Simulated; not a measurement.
# Hg$_{3}$Pt: what changed settings do

The reference input for the program (plane-wave DFT with PAW):

```yaml
crystal:
  lattice:
    - [-2.102183, 2.102183, 4.632532]
    - [2.102183, -2.102183, 4.632532]
    - [2.102183, 2.102183, -4.632532]
  atoms:
    - { symbol: Hg, position: [0.75, 0.25, 0.5] }
    - { symbol: Hg, position: [0.25, 0.75, 0.5] }
    - { symbol: Hg, position: [0.5, 0.5, 0.0] }
    - { symbol: Pt, position: [0.0, 0.0, 0.0] }
basis:
  ecutwfc: 420
kpoints:
  mp_grid: { grid: [6, 6, 6] }
hamiltonian:
  xc: pbe
scf:
  occupations: { method: gaussian, width: 0.1 }
output:
  forces: true
  stress: true
  eigenvalues: true
```

Command:

```bash
dft run input.yaml --threads 1 --pin off --max-ram 1331MiB --backend cpu --events-out ev --progress --plain --runs-dir out
```

The run converges in 7 SCF iterations on 30 irreducible k-points: pressure -0.71 GPa, no gap.

Settings here are deliberately varied, not converged. Each trial's input is given as a difference from the reference's; energies are extrapolated to zero smearing where there is one, and pressure is positive in compression.

Trial 1:

```diff
 kpoints:
-  mp_grid: { grid: [6, 6, 6] }
+  mp_grid: { grid: [4, 4, 4] }
+  band_path: { path: [[0, 0, 0], [0.5, 0, 0], [0.5, 0.5, 0.5]], npoints: 4 }
 scf:
+  convergence: { dr2_threshold: "1e-2 eV" }
```

What happens?

The run converges in 6 SCF iterations on 13 irreducible k-points: energy 21.4 meV per atom below the reference, pressure -0.69 GPa, no gap. It warns that the SCF threshold is loose for the forces; that the SCF threshold is loose for the stress.

Trial 2:

```diff
 kpoints:
-  mp_grid: { grid: [6, 6, 6] }
+  mp_grid: { grid: [2, 2, 2] }
+  band_path: { path: [VBM, CBM], npoints: 5 }
 hamiltonian:
+  dispersion: none
 scf:
-  occupations: { method: gaussian, width: 0.1 }
+  occupations: { method: methfessel_paxton, width: 0.19 }
+  eigensolver: { mixed_precision: false }
+  convergence: { dr2_threshold: "1e-11 eV" }
+  max_iter: 73
```

How does this run end?

The run converges in 10 SCF iterations on 4 irreducible k-points: pressure -3.44 GPa, no gap.

Trial 3:

```diff
 hamiltonian:
+  dispersion: ts
 scf:
+  max_iter: 71
```

What happens?

The program refuses the input:

```text
Error: YAML parse error: error: line 17 column 15: hamiltonian.dispersion: `ts` is not `none`, `rvv10`, `d3bj`, `d3bjatm`, `d4` or a map `{method: …, s8: …, a1: …, a2_bohr: …}` (numbers without units, a2 in bohr) or `{method: …, functional: …}`
```

Trial 4:

```diff
 basis:
+  ecutrho_ratio: 4
 kpoints:
-  mp_grid: { grid: [6, 6, 6] }
+  mp_grid: { kspacing: 1.2 }
 scf:
-  occupations: { method: gaussian, width: 0.1 }
+  occupations: { method: fermi_dirac, width: "1000 K" }
```

What does the program give?

The run converges in 7 SCF iterations on 4 irreducible k-points: energy 42.6 meV per atom below the reference, pressure -3.41 GPa, no gap.

Trial 5:

```diff
 hamiltonian:
+  dispersion: none
+accuracy: high
```

How does this run end?

The run converges in 10 SCF iterations on 30 irreducible k-points: pressure -0.71 GPa, no gap.

Trial 6:

```diff
 basis:
-  ecutwfc: 420
+  ecutwfc: 250
 kpoints:
-  mp_grid: { grid: [6, 6, 6] }
+  mp_grid: { grid: [3, 7, 1] }
 hamiltonian:
+  dispersion: rvv10
 scf:
-  occupations: { method: gaussian, width: 0.1 }
+  occupations: { method: tetrahedron_uncorrected }
+  n_extra_bands: 1
+  mixing: { beta: 0.25, ndim: 1 }
+  max_iter: 67
```

What happens?

The program refuses the input:

```text
Error: inconsistent input (hamiltonian.dispersion, hamiltonian.xc): `dispersion: rvv10` has no transferable b for PBE exchange — Sabatini et al. (2013) fitted b=6.3 to rPW86, and the PBE refits of Peng & Perdew (2017) are task-dependent (b=6.6 S22 / b=10.0 layered). Use `xc: {exchange: rpw86 …
```

Next try, with these keys changed back:

```diff
 hamiltonian:
-  dispersion: rvv10
```

The run converges in 48 SCF iterations on 11 irreducible k-points: energy 1.78 eV per atom above the reference, pressure -0.63 GPa (unreliable at so low a cutoff), largest force 0.110 eV/Å (unreliable too), no gap. It warns that the printed bands weren't solved further after the SCF; that the cutoff lies under the recommended one, 420 eV for these potentials; that the mesh lowers the symmetry.

Trial 7:

```diff
 kpoints:
-  mp_grid: { grid: [6, 6, 6] }
+  mp_grid: { grid: [1, 1, 2] }
 hamiltonian:
-  xc: pbe
+  xc: blyp
+  hubbard: { sites: [{ species: Hg, l: d, u: 5.6, j: 0.45 }] }
 scf:
-  occupations: { method: gaussian, width: 0.1 }
+  occupations: { method: fermi_dirac, width: "600 K" }
+  max_iter: 20
```

What does the program give?

The run converges in 9 SCF iterations on 2 irreducible k-points: pressure 5.49 GPa, no gap. It warns that the count of filled bands differs between k-points; that the mesh lowers the symmetry. Under a U the state reached may not be the lowest.

Trial 8:

```diff
 kpoints:
-  mp_grid: { grid: [6, 6, 6] }
+  mp_grid: { grid: [2, 2, 2], shift: [0.18, 0.59, 0.17] }
 scf:
+  eigensolver: { kind: davidson }
+  max_iter: 90
```

What happens?

The run converges in 6 SCF iterations on 8 irreducible k-points: energy 53.6 meV per atom above the reference, pressure -0.99 GPa, largest force 0.050 eV/Å, no gap. It warns that the mesh lowers the symmetry.

Wall time of the runs with 4 atoms in the input, where recorded: BLYP+U single point, 6.3 s; PBE single point (7 runs), 3.5 to 42 s each. They ran on one thread (processor not recorded). Each time covers all that its run computed. The program was a development build.
